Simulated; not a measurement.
Simulated powder pattern, Cu Kα, λ = 1.54184 Å (kinematic, ideal powder, no thermal factors, no anomalous dispersion; the 30 strongest lines at most, above 1 %, up to 2θ = 90°):

| 2θ (°) | d (Å) | I/Imax (%) |
|---|---|---|
| 36.21 | 2.481 | 25 |
| 39.79 | 2.265 | 25 |
| 41.50 | 2.176 | 100 |
| 54.88 | 1.673 | 13 |
| 65.12 | 1.432 | 15 |
| 73.40 | 1.290 | 15 |
| 76.84 | 1.241 | 2.2 |
| 79.10 | 1.211 | 16 |
| 80.23 | 1.196 | 12 |
| 85.79 | 1.133 | 2.2 |

The pattern belongs to a structure relaxed with plane-wave PAW LDA.

Question: Which compound is it?
(A) Zr, hcp (Mg type)
(B) BaTiO3, P4mm (Ba on 1b, Ti on 1a, O on 2c, O on 1a)
(C) GaN, rock salt
(D) Ti, hcp (Mg type)

Answer: D, Ti, hcp (Mg type)

Question: Give the lattice parameters.

Answer: a = 2.865 Å, c = 4.530 Å.

Space group P6_3/mmc (hcp (Mg type)). Symmetry was held in the LDA relaxation. The run is not spin-polarised. Axis ratios of metals converge slowly with the k-mesh, so a and c are less sure than the volume.

Potentials: the earlier of the program's two PAW sets. The files were generated under PBE; for other functionals the program regenerates the frozen cores, and for LDA and PBEsol the local potential too.
